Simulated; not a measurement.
## Equation of state of antimony, beta-Sn type

Computed with DFT, BLYP, plane waves (420 eV) with PAW, scalar-relativistic. The PAW files were generated under PBE, with cores re-solved for the functional.

The cell is scaled uniformly from the relaxed one, with fractional coordinates and shape fixed. Energies are extrapolated to zero smearing, pressures are those at the given smearing. Magnetic state: spin not included.

```json
{"V (Å³/atom)": "28.286", "E − E₀ (meV/atom)": "79.9", "P (GPa)": "7.53"}
{"V (Å³/atom)": "29.572", "E − E₀ (meV/atom)": "32.6", "P (GPa)": "4.45"}
{"V (Å³/atom)": "30.858", "E − E₀ (meV/atom)": "7.5", "P (GPa)": "2.00"}
{"V (Å³/atom)": "32.144", "E − E₀ (meV/atom)": "0.0", "P (GPa)": "0.05"}
{"V (Å³/atom)": "33.429", "E − E₀ (meV/atom)": "6.5", "P (GPa)": "-1.51"}
{"V (Å³/atom)": "34.715", "E − E₀ (meV/atom)": "24.3", "P (GPa)": "-2.75"}
{"V (Å³/atom)": "36.001", "E − E₀ (meV/atom)": "50.9", "P (GPa)": "-3.74"}
```

Question: Fit a third-order Birch-Murnaghan equation.

Answer: V₀ = 32.14 Å³/atom, B₀ = 44 GPa, B₀′ = 4.7.

Timing: 7 timed runs behind this (BLYP equation of state; inputs of 2 atoms) took 8.8 to 14 s of wall time each (median 11 s), on 2 threads of Arm Neoverse V1. The hosts were shared, and the program was a development build.
